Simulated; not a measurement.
ZrCl2:
```yaml
crystal:
  lattice:
    - [1.69824, 0.98048, 6.56532]
    - [-1.69824, 0.98048, 6.56532]
    - [0.00000, -1.96096, 6.56532]
  atoms:
    - { symbol: Zr, position: [0.99993, 0.99993, 0.99993] }
    - { symbol: Cl, position: [0.57975, 0.57975, 0.57975] }
    - { symbol: Cl, position: [0.75343, 0.75343, 0.75343] }
```

DFT-r²SCAN+D4 with PAW potentials gives a gap of 1.04 eV without spin–orbit coupling, maximum off the standard path, at k = (0.083, 0.417, -0.253), minimum on the Γ–S0 line, 35 % of the way from Γ.

Q: What happens when spin–orbit coupling is switched on?

A: The gap decreases by 0.04 eV, to 1.00 eV; maximum off the standard path, at k = (0.083, 0.417, -0.253), minimum on the Γ–S0 line, 35 % of the way from Γ.

Space group R3m. The first step of the workflow began from a Materials Project structure, measured or hypothetical; the Crystallography Open Database files this formula in space group No. 160, but the cells were not matched. Whether it is the stable phase at ambient conditions was not checked. The r²SCAN+D4 relaxation kept the symmetry of its start; its stability against distortions is not shown here. The run is not spin-polarised.

Potentials: the later of the program's two PAW sets.
